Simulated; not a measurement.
## P started on a Si site next to a Si vacancy in diamond Si, 63 atoms, charge −1

The calculation used DFT, PBEsol, PAW, plane waves.

Command:

```sh
dft run in.yaml --threads 2 --pin off --max-ram 30400MiB --runs-dir r --events-out ev --progress --plain --backend cuda --devices 0, --max-vram 18GiB
```

The input less its lattice and atoms:

```yaml
crystal:
  symmetry: { detect: false }
kpoints:
  mp_grid: { grid: [1, 1, 1], shift: [0.25, 0.25, 0.25] }
hamiltonian:
  xc: pbesol
total_charge: -1
scf:
  occupations: { method: fermi_dirac, width: 0.01 }
relax:
  f_tol: 0.03
  max_steps: 80
  escape_saddle: false
  adjacent_minimum: "off"
output:
  forces: true
  eigenvalues: true
  populations: true
  charged_corrections: { epsilon: 11.7 }
```

Start:

```
Si P
1.0
    10.86558    0.00000    0.00000
     0.00000   10.86558    0.00000
     0.00000    0.00000   10.86558
Si P
62 1
Direct
  0.99782 0.99808 0.00054
  0.00209 0.99573 0.49929
  0.99989 0.50252 0.00036
  0.00220 0.50007 0.49960
  0.50150 0.00133 0.00069
  0.49871 0.99938 0.49798
  0.50023 0.50033 0.00037
  0.12699 0.12701 0.12545
  0.12271 0.12541 0.62633
  0.12618 0.62310 0.12289
  0.12603 0.62405 0.62394
  0.62626 0.12520 0.12814
  0.62244 0.12375 0.62367
  0.62585 0.62641 0.12572
  0.24768 0.24865 0.00092
  0.24814 0.25087 0.49794
  0.24758 0.74918 0.00076
  0.25168 0.75356 0.50009
  0.74906 0.25033 0.99902
  0.75070 0.25071 0.50114
  0.75231 0.75030 0.99705
  0.74934 0.75221 0.49998
  0.37258 0.37533 0.12494
  0.37391 0.37513 0.63039
  0.37433 0.87759 0.12645
  0.37354 0.87929 0.62324
  0.87617 0.38022 0.12536
  0.87595 0.37437 0.62388
  0.87174 0.87334 0.12409
  0.87530 0.87551 0.62721
  0.24615 0.99966 0.25165
  0.25009 0.00392 0.74868
  0.25264 0.49889 0.25108
  0.24832 0.50006 0.75217
  0.75131 0.00125 0.25091
  0.75030 0.00114 0.74793
  0.75115 0.50316 0.25082
  0.75010 0.49868 0.75129
  0.37326 0.12531 0.37503
  0.37595 0.12787 0.87305
  0.37638 0.62422 0.37545
  0.37564 0.62696 0.87467
  0.87417 0.12450 0.37110
  0.87459 0.12271 0.87434
  0.87361 0.62312 0.37437
  0.87812 0.62652 0.87574
  0.00016 0.24735 0.25293
  0.99703 0.24766 0.75098
  0.99982 0.75114 0.25105
  0.99906 0.75040 0.74841
  0.49637 0.24796 0.24550
  0.50135 0.25331 0.75080
  0.50172 0.75015 0.25051
  0.50184 0.75193 0.74804
  0.12375 0.37589 0.37799
  0.12484 0.37617 0.87687
  0.12637 0.87646 0.37570
  0.12632 0.87563 0.87702
  0.62417 0.37391 0.37478
  0.62428 0.37845 0.87260
  0.62423 0.87334 0.37302
  0.62602 0.87697 0.87756
  0.49978 0.50067 0.49833
```

Steps:

```json
{"step": "start", "energy less the first (eV)": "0.000", "largest force component (eV/Å)": "1.470"}
{"step": "1", "energy less the first (eV)": "-0.824", "largest force component (eV/Å)": "0.352"}
{"step": "2", "energy less the first (eV)": "-0.956", "largest force component (eV/Å)": "0.099"}
{"step": "3", "energy less the first (eV)": "-0.965", "largest force component (eV/Å)": "0.040"}
{"step": "4", "energy less the first (eV)": "-0.970", "largest force component (eV/Å)": "0.096"}
{"step": "5", "energy less the first (eV)": "-0.989", "largest force component (eV/Å)": "0.198"}
{"step": "6", "energy less the first (eV)": "-1.039", "largest force component (eV/Å)": "0.163"}
{"step": "7", "energy less the first (eV)": "-1.056", "largest force component (eV/Å)": "0.191"}
{"step": "8", "energy less the first (eV)": "-1.075", "largest force component (eV/Å)": "0.131"}
{"step": "9", "energy less the first (eV)": "-1.084", "largest force component (eV/Å)": "0.069"}
{"step": "10", "energy less the first (eV)": "-1.087", "largest force component (eV/Å)": "0.031"}
{"step": "11", "energy less the first (eV)": "-1.087", "largest force component (eV/Å)": "0.005"}
```

A structure on the way, about -1.04 eV from the start:

```xyz
63
Lattice="10.8656 0.0000 0.0000 0.0000 10.8656 0.0000 0.0000 0.0000 10.8656" Properties=species:S:1:pos:R:3 pbc="T T T"
Si   10.8517   10.8516    0.0250
Si   10.8327   10.8415    5.4403
Si   10.8463    5.4467   10.8499
Si    0.0020    5.4181    5.4410
Si    5.4366   10.8587   10.8524
Si    5.4138    0.0067    5.4425
Si    5.4681    5.4717   10.7894
Si    1.3557    1.3603    1.3586
Si    1.3495    1.3571    6.7847
Si    1.3453    6.7935    1.3646
Si    1.3554    6.8039    6.7976
Si    6.7837    1.3578    1.3651
Si    6.7984    1.3647    6.7971
Si    6.7975    6.8045    1.3539
Si    2.7222    2.7318   10.8627
Si    2.7150    2.7202    5.4171
Si    2.7533    8.1375   10.8388
Si    2.7484    8.1445    5.4522
Si    8.1333    2.7618   10.8382
Si    8.1406    2.7569    5.4522
Si    8.1346    8.1444   10.8191
Si    7.9504    7.9527    5.7795
Si    4.1086    4.1070    1.3114
Si    4.1213    4.1239    6.6998
Si    4.0876    9.4901    1.3743
Si    4.0804    9.5254    6.8376
Si    9.4888    4.0898    1.3763
Si    9.5241    4.0857    6.8388
Si    9.4781    9.4791    1.3715
Si    9.4604    9.4628    6.8136
Si    2.7106   10.8553    2.7138
Si    2.7035    0.0213    8.1611
Si    2.7289    5.4301    2.6961
Si    2.7718    5.4614    8.1222
Si    8.1199   10.8117    2.7638
Si    8.1453    0.0030    8.1757
Si    8.1168    5.4479    2.7658
Si    8.0824    5.6385    7.8528
Si    4.0759    1.3643    4.0564
Si    4.0863    1.3896    9.4962
Si    4.1011    6.7151    4.1220
Si    4.1891    6.8691    9.3856
Si    9.4758    1.3571    4.0824
Si    9.5107    1.3686    9.5306
Si    9.3995    6.8017    4.2237
Si    9.4536    6.7437    9.4425
Si   10.8501    2.7112    2.7158
Si    0.0181    2.7099    8.1649
Si   10.8089    8.1266    2.7696
Si   10.8606    8.1470    8.1776
Si    5.4307    2.7402    2.7080
Si    5.4553    2.7748    8.1259
Si    5.4427    8.1232    2.7662
Si    5.6222    8.0989    7.8751
Si    1.3596    4.0795    4.0546
Si    1.3839    4.0989    9.4947
Si    1.3541    9.4863    4.0829
Si    1.3641    9.5129    9.5251
Si    6.7082    4.1168    4.1319
Si    6.8665    4.1986    9.3792
Si    6.7977    9.4044    4.2244
Si    6.7390    9.4720    9.4464
P     5.5444    5.5621    5.5560
```

End:

```
Si P
1.0
    10.86558    0.00000    0.00000
     0.00000   10.86558    0.00000
     0.00000    0.00000   10.86558
Si P
62 1
Direct
  0.99819 0.99897 0.00309
  0.99369 0.99426 0.50177
  0.99967 0.50023 0.00002
  0.00140 0.49841 0.49862
  0.49965 0.00030 0.00007
  0.49802 0.00143 0.49893
  0.50409 0.50482 0.99257
  0.12498 0.12560 0.12455
  0.12279 0.12356 0.62381
  0.12484 0.62610 0.12537
  0.12488 0.62600 0.62495
  0.62547 0.12560 0.12524
  0.62544 0.12540 0.62494
  0.62613 0.62670 0.12524
  0.25055 0.25121 0.99840
  0.24891 0.24927 0.49686
  0.25548 0.74961 0.99571
  0.25286 0.74928 0.50110
  0.74892 0.25639 0.99531
  0.74864 0.25338 0.50098
  0.74942 0.75018 0.99663
  0.72020 0.71949 0.55053
  0.37790 0.37844 0.11884
  0.37787 0.37849 0.61618
  0.37608 0.87354 0.12716
  0.37518 0.87792 0.62750
  0.87289 0.37667 0.12701
  0.87741 0.37596 0.62700
  0.87216 0.87287 0.12774
  0.86658 0.86704 0.62836
  0.24776 0.99825 0.24974
  0.24909 0.00227 0.75079
  0.25187 0.49983 0.24747
  0.25515 0.50302 0.74676
  0.74597 0.99333 0.25655
  0.75042 0.00170 0.75276
  0.74821 0.50249 0.25508
  0.75127 0.52346 0.72172
  0.37458 0.12543 0.37131
  0.37689 0.12836 0.87312
  0.37821 0.61835 0.37831
  0.38818 0.63225 0.86068
  0.87171 0.12370 0.37598
  0.87593 0.12686 0.87708
  0.86143 0.62650 0.39386
  0.87442 0.62288 0.87177
  0.99762 0.24835 0.24966
  0.00138 0.24982 0.75076
  0.99275 0.74669 0.25647
  0.00142 0.75124 0.75281
  0.49921 0.25234 0.24751
  0.50243 0.25577 0.74666
  0.50197 0.74876 0.25514
  0.52210 0.75122 0.72232
  0.12523 0.37487 0.37111
  0.12765 0.37746 0.87303
  0.12316 0.87228 0.37602
  0.12630 0.87680 0.87727
  0.61773 0.37872 0.37821
  0.63145 0.38943 0.86012
  0.62620 0.86143 0.39414
  0.62185 0.87483 0.87172
  0.50801 0.50854 0.50735
```

Self-consistency was reached.

Time: 32 s of wall time on one NVIDIA H100 with 2 processor threads, on a host shared with other runs; peak host memory 1.3 GiB.

**Question.** How much energy did the relaxation gain, and which atom moved most?

**Answer.** 1.09 eV in 11 steps, from a start with small random displacements; atom 22 (Si) moved 0.73 Å, the median atom 0.05 Å (drift of the whole cell removed).

The run had no spin, and a state with a moment may lie lower. The one k point has no symmetry partners, which can distort the end along one axis.
